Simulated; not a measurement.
Consider the following.

B₂O₃:
```
CELL_PARAMETERS angstrom
      4.34407     0.00000     0.00000
     -2.17203     3.76207     0.00000
      0.00000     0.00000     8.39258
ATOMIC_POSITIONS crystal
  B  0.77023 0.60265 0.77529
  B  0.39735 0.16758 0.10863
  B  0.83242 0.22977 0.44196
  B  0.60265 0.77023 0.22471
  B  0.16758 0.39735 0.89137
  B  0.22977 0.83242 0.55804
  O  0.14390 0.54589 0.46198
  O  0.45411 0.59801 0.79531
  O  0.40199 0.85610 0.12865
  O  0.54589 0.14390 0.53802
  O  0.59801 0.45411 0.20469
  O  0.85610 0.40199 0.87135
  O  0.00000 0.84019 0.66667
  O  0.15981 0.15981 0.00000
  O  0.84019 0.00000 0.33333
```

This is the r²SCAN-relaxed structure. Cartesian axes are those of the cell as given.

All from the unnamed program at the r²SCAN level (PAW), unless another level is named. Predict the smallest direct gap on the standard path.

7.59 eV.

Predict the band gap.

7.35 eV (indirect).

What about the formation energy from the elements (no fitted shifts)?

-2.52 eV/atom.

Give the conduction-band minimum.

at A.

And the valence-band maximum?

off the standard path, at k = (-0.115, 0.448, 0.427).

Space group P3_121. The workflow started from a Materials Project entry (that database holds measured and hypothetical structures alike); the Crystallography Open Database files this formula in space group No. 152, but the cells were not matched. Its standing as an ambient phase is unchecked. Symmetry was held in the r²SCAN relaxation; whether a distortion lowers the energy is not shown. The references are the lowest solids computed at this level, not always the standard phases (solids in place of the gases).

Potentials: the later of the program's two PAW sets.
